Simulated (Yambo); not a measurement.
Yambo run on Zn2SeS (space group P-4m2, No. 115). The wavefunctions are PBE (stringent potentials; pw.x of Quantum ESPRESSO, ONCV potentials, scalar-relativistic) ones on a 4×4×2 mesh (35 occupied bands); a = b = 3.886 Å, c = 5.489 Å, α = β = γ = 90.00°.

Yambo input:

```
rim_cut
HF_and_locXC
RandQpts= 1000000
RandGvec= 1 Ry
EXXRLvcs= 104 Ry
VXCRLvcs= 416 Ry
% QPkrange
 1 | 1 | 35 | 36 |
 6 | 6 | 35 | 36 |
 11 | 11 | 35 | 36 |
 12 | 12 | 35 | 36 |
%
```

k points by index: 1 = Γ, 6 = R, 11 = M, 12 = A.

Table of the .hf output:

```
#    K-point    Band    Eo [eV]    Ehf [eV]    Vxc [eV]    Vnlxc [eV]
#
    1    35    0.000000    -2.856266    -17.06920    -19.92546
    1    36    1.690007    5.741605    -12.10774    -8.056143
    6    35    -0.568731    -3.441584    -15.97692    -18.84977
    6    36    2.780218    7.032757    -11.83601    -7.583472
    11    35    -2.110673    -5.391448    -14.44610    -17.72688
    11    36    2.850088    6.548848    -10.45884    -6.760080
    12    35    -2.766157    -5.981242    -12.74162    -15.95671
    12    36    5.489783    9.655884    -10.69953    -6.533432
```
Exchange alone, without screening.

Spin-orbit coupling is not included.

Geometry relaxed with PBEsol.

The structure is a Materials Project entry; no match was found in the copy of COD used, and its stability was not checked.
